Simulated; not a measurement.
# Is this TaTi3Si8 stable against decomposition?

Level of theory: DFT PBE, scalar-relativistic, plane waves, PAW. All cells share a 420 eV cutoff and Γ-centred k meshes spaced at most about 0.3 Å⁻¹ (about 0.25 or finer for metals, 2π included). No spin polarisation.

The zero of energy is the elements' standard structures at the same level; no fitted shifts are applied.

All energies are static (0 K, no zero-point motion). The k mesh leaves some 4 meV/atom of noise in the energy of each metallic cell. Spin–orbit coupling, which can matter for Ta, is left out.

The competitors are the elements and 12 reference phases of this chemical system (from databases or known types, among them Ta2Si, Ta3Si, Ta5Si3, TaSi2, TaTi, TaTi3, Ti3Si, Ti5Si), relaxed at the same level; other known phases may be missing.

The candidate was reached from: Ti/Ta ordered on a cell of TiSi2.

```cif
data_structure
_symmetry_space_group_name_H-M 'P1'
_symmetry_Int_Tables_number 1
_cell_length_a 4.7955
_cell_length_b 4.9198
_cell_length_c 7.6729
_cell_angle_alpha 79.630
_cell_angle_beta 81.255
_cell_angle_gamma 75.760
_cell_volume 171.49
loop_
_atom_site_label
_atom_site_type_symbol
_atom_site_symmetry_multiplicity
_atom_site_Wyckoff_symbol
_atom_site_fract_x
_atom_site_fract_y
_atom_site_fract_z
_atom_site_occupancy
Ti1 Ti 1 a 0.87521 0.87526 0.62560 1
Ti2 Ti 1 a 0.37412 0.37494 0.12437 1
Ti3 Ti 1 a 0.75064 0.75027 0.25053 1
Ta1 Ta 1 a 0.24952 0.24965 0.74948 1
Si1 Si 1 a 0.39235 0.70206 0.79735 1
Si2 Si 1 a 0.87887 0.20738 0.29310 1
Si3 Si 1 a 0.86233 0.54622 0.95856 1
Si4 Si 1 a 0.36712 0.04431 0.45106 1
Si5 Si 1 a 0.74433 0.42100 0.57804 1
Si6 Si 1 a 0.24323 0.91684 0.08428 1
Si7 Si 1 a 0.75673 0.07857 0.92095 1
Si8 Si 1 a 0.25555 0.58351 0.41669 1
```

Q: Where does it stand against these competitors?

A: Too close to call. Its formation energy is -0.546 eV/atom. The lowest competing mixture at this composition is this:

| phase | space group | source | share of atoms | ΔE_f (eV/atom) |
| --- | --- | --- | --- | --- |
| TaSi2 | P6_422 (No. 181) | COD | 0.2500 | -0.479 |
| TiSi2 | Cmcm (No. 63) | Materials Project | 0.7500 | -0.566 |

The mixture lies at -0.544 eV/atom, and the candidate lies level with it within the noise. The candidate matches no cell in the subsets of the Crystallography Open Database and the Materials Project at hand. It holds Si–Si bonds in all directions (shortest 2.51 Å).
